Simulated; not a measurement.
InGaP$_{2}$ in space group R3m (No. 160; In on 3a, Ga on 3a, P on 3a, P on 3a) under volume change, PBE (plane waves, PAW), shape and atoms relaxed at each volume.

```tsv
V (Å³/atom)	E − E(relaxed) (meV/atom)	P (GPa)	gap on the k-mesh (eV)
21.510	46.8	7.68	0.98
22.220	19.6	4.68	0.83
22.929	4.6	2.15	0.68
23.638	0.0	0.00	0.53
24.347	4.1	-1.81	0.39
25.056	15.6	-3.34	0.25
25.765	33.4	-4.63	0.12
```

What does a third-order Birch–Murnaghan fit give for V₀, B₀ and B′?

V₀ = 23.64 Å³/atom, B₀ = 65.5 GPa, B′ = 4.6.

How does the gap respond to pressure near equilibrium?

dE_g/d ln V ≈ -4.8 eV, so dE_g/dP = −(dE_g/d ln V)/B₀ ≈ 73 meV/GPa (for the gap sampled on this mesh).

The workflow started from a Materials Project entry (that database holds measured and hypothetical structures alike); the Crystallography Open Database copy checked does not list it. With In and Ga taken as one species the cell has the higher symmetry F-43m, so it may be an ordered model of a mixed-site phase. Whether it is the stable phase at ambient conditions was not checked. Symmetry was held in the PBE relaxation; its stability against distortions is not shown here. Scalar-relativistic: spin–orbit coupling is off unless named, which matters more the heavier the elements.

Potentials: the later of the program's two PAW sets.
